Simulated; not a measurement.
Property card for Ce

Ce:
```xyz
1
Lattice="0.0000 2.3309 2.3309 2.3309 0.0000 2.3309 2.3309 2.3309 0.0000" Properties=species:S:1:pos:R:3 pbc="T T T"
Ce     0.0000     0.0000     0.0000
```

Space group Fm-3m (No. 225), fcc (Cu type); conventional cell a = 4.6619 Å, b = 4.6619 Å, c = 4.6619 Å, α = 90.00°, β = 90.00°, γ = 90.00°.

Method: r²SCAN in a plane-wave PAW code. The cell and atoms are relaxed at this level. Other levels are named where they apply.

Cell and energy:

Volume per atom: 25.33 Å³
Density: 9.19 g/cm³

Electronic structure:

- Electronic character = metallic (no gap)
- Density of states at the Fermi level = 1.4 states/eV per atom (mean over ±0.08 eV)
- Gap with spin–orbit coupling = none (metallic)

Magnetism:

Magnetic order: non-magnetic (starting moments vanished)

Mechanics:

Bulk modulus (Birch–Murnaghan fit): 43.1 GPa
Pressure derivative B′: 4.8
Elastic constants (relaxed ions, GPa): C11 = 68.1, C12 = 29.6, C44 = 56.0
Mechanical stability: stable (all eigenvalues of C positive)
Hill bulk and shear moduli: 42.4 and 36.5 GPa
Young's modulus: 85.1 GPa
Poisson's ratio: 0.17
Debye temperature from the elastic constants: 222 K

Its a lies over 2 % below tabulated measurements, which for a 4f metal can also mean another valence state (as α- against γ-cerium).

Symmetry was held in the r²SCAN relaxation. The workflow began spin-polarised and lost its moments. The volume lies over 15 % below that of the usual cell of this phase: another minimum, or an error of the functional. The 4f shell is in the valence. No Hubbard U is applied. As this level gives no gap, shear constants depend on the k-mesh and smearing (Fermi–Dirac, 0.1 eV here). On the denser mesh and wider smearing of the elastic run this cell carries a stress of 0.3 GPa. Spin–orbit coupling is left out wherever it is not named.

Potentials: the later of the program's two PAW sets.
